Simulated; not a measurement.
HfAs4Ge2:
```yaml
crystal:
  lattice:
    - [3.82553, 0.00000, 0.00000]
    - [-1.91276, 3.31301, 0.00000]
    - [0.00000, 0.00000, 46.00000]
  atoms:
    - { symbol: As, position: [0.33333, 0.66667, 0.39192] }
    - { symbol: Ge, position: [0.66667, 0.33333, 0.41546] }
    - { symbol: As, position: [0.66667, 0.33333, 0.46733] }
    - { symbol: Hf, position: [0.00000, 0.00000, 0.50000] }
    - { symbol: As, position: [0.33333, 0.66667, 0.53267] }
    - { symbol: Ge, position: [0.33333, 0.66667, 0.58454] }
    - { symbol: As, position: [0.66667, 0.33333, 0.60808] }
```
Free-standing layer in the xy plane with vacuum along z and no interaction between images.

Relaxed with r²SCAN+D4. Special points in fractions of this cell's reciprocal vectors: Γ (0.000, 0.000, 0.000); M (0.500, 0.000, 0.000); K (0.333, 0.333, 0.000).

Problem. List the band energies nearest the Fermi level at these points for the unnamed program at the r²SCAN+D4 with spin–orbit coupling level (PAW).

Solution. In eV from the Fermi level; about four levels below and three above (degenerate sets whole), none deeper than 8.9 eV; points with the same levels are listed once.

```csv
k,below,above
Γ,-1.44 -1.44 -1.32 -1.32,0.31 0.31 0.50 0.50
M,-0.77 -0.77 -0.25 -0.25,0.85 0.85 1.28 1.28
K,-2.07 -2.07 -2.07 -2.07 -1.96 -1.96,1.22 1.22 1.40 1.40
```

Space group P-3m1 (MA2Z4 (octahedral core, outer Z over the far inner Z)-type). The layer was typed in or built on a layer type; whether it exists free-standing was not checked. Symmetry was held in the r²SCAN+D4 relaxation; its stability against distortions is not shown here. The run is not spin-polarised.

Potentials: the later of the program's two PAW sets.
